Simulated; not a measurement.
# Formation energy of KCo2As2

Method: PBE with spin–orbit coupling; two-component spinors; PAW, 420 eV, 10×10×10 k-mesh, Gaussian smearing of 0.05 eV; PAW files: the program's generated set soft_2.

The chain of runs began from a structure of the Materials Project database, expanded in volume; all values here are this work's own. Such entries can be computed or ordered models and not known phases.

The structure is tetragonal, space group I4/mmm (No. 139). The conventional cell has a = 3.776 Å, b = 3.776 Å, c = 13.807 Å, α = 90.00°, β = 90.00°, γ = 90.00°. As (site symmetry 4mm) is surrounded by 4 Co at 2.31 Å. Co (site symmetry -4m2) has 4 As at 2.31 Å as nearest neighbours. Around K (site symmetry 4/mmm) lie 8 As at 3.41 Å and 4 K at 3.78 Å. (Neighbours are counted to 15 % beyond the shortest distance.)

The elements were computed in their standard states with the same datasets, cutoff and functional. Total energies depend on the potentials used, so only differences within one code and one set of settings carry meaning.

Energy of the relaxed cell (5 atoms, smearing extrapolated to zero): -21505.141 eV. Elements, in eV/atom: As -4856.264, Co -5126.403, K -1537.806.

Question: What is the formation energy?

Answer: [-21505.141 − (2 × -4856.264 + 2 × -5126.403 + 1 × -1537.806)] / 5 = -0.40 eV/atom, or -39 kJ per mole of atoms.

The value is for 0 K, without zero-point energy. A negative value shows stability against the elements alone, not against other compounds or structures.

The calculation's cell holds 73 valence electrons, an odd number. Without magnetic order each Kramers pair of bands takes two, so one stays part-filled and the crystal must be a metal. (Only strong correlation, outside this picture, could make a Mott insulator of it.)

The starting moments died out; a magnetic state reached from other starts isn't excluded.

Cost: the run behind this (5 atoms in its input, 3 SCF iterations) took 8 min of wall time on 4 threads of Arm Neoverse V2, with a peak memory of 3.7 GiB. Launch command: `dft run input.yaml --threads 4 --pin off --max-ram 7168MiB --backend cpu --events-out ev --progress --plain --runs-dir out`. The host was shared, and the program was a development build.
